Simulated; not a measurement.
Crystals of one structure type (cubic perovskite) and one family of elements, relaxed and computed with HSE06 (plane waves, PAW).

```json
[
 {"crystal": "CaTiO3", "V (Å³/atom)": "11.35", "gap (eV)": "3.42"},
 {"crystal": "SrTiO3", "V (Å³/atom)": "11.81", "gap (eV)": "3.36"},
 {"crystal": "BaTiO3", "V (Å³/atom)": "12.58", "gap (eV)": "3.25"},
 {"crystal": "SrZrO3", "V (Å³/atom)": "14.16", "gap (eV)": "4.89"},
 {"crystal": "BaHfO3", "V (Å³/atom)": "14.55", "gap (eV)": "?"},
 {"crystal": "BaZrO3", "V (Å³/atom)": "14.73", "gap (eV)": "4.72"}
]
```

Problem. Fit a straight line to E_g against V and predict the withheld value.

Solution. Least squares on the 5 shown rows: E_g = 0.497 × V + (-2.496), with a scatter of 0.30. For BaHfO3 this gives 4.74. The run itself gave 5.18, above the line by more than the scatter. Volume alone is a poor guide here: among the three titanates the gap falls as V grows, and the rise along the line comes from the change of Ti to Zr.

Not the usual ambient phase: BaTiO3, cubic perovskite. Standing as an ambient phase not checked: CaTiO3, cubic perovskite; SrZrO3, cubic perovskite. All cells were relaxed under the symmetry of their starts (and spin orders); stability against distortions was not tested throughout. Rows with no word on spin ran without spin polarisation. The titanates ran on a 5×5×5 k-mesh, which can't hold both Γ and R, where the band edges of these crystals lie, so gaps read off such a mesh come out somewhat too high. Scalar-relativistic: spin–orbit coupling is off unless named, which matters more the heavier the elements.

Potentials: the later of the program's two PAW sets.
